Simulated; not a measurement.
Data:

YN (rock salt, Fm-3m), a = 4.906 Å, b = 4.906 Å, c = 4.906 Å, α = 90.00°, β = 90.00°, γ = 90.00°; the cell used has 2 atoms.

This is the PBE-relaxed structure.

Question: All from the unnamed program at the PBE level (PAW), unless another level is named. Estimate the hole effective mass with spin–orbit coupling, band 1 of 2 at the edge.

Answer: 1.0 along [100], 0.60 along [110], 0.49 along [111] (mₑ).

Question: Predict the HSE06 gap on the PBE cell.

Answer: 1.11 eV.

Question: Next, the gap with spin–orbit coupling?

Answer: 0.19 eV.

Question: Give the conduction-band minimum.

Answer: at X (3 equivalent valleys).

Question: Predict the valence-band maximum.

Answer: at Γ.

The cell was relaxed with PBE under the symmetry of its start. No spin polarisation was allowed. Spin–orbit coupling is left out wherever it is not named.

Potentials: the later of the program's two PAW sets.
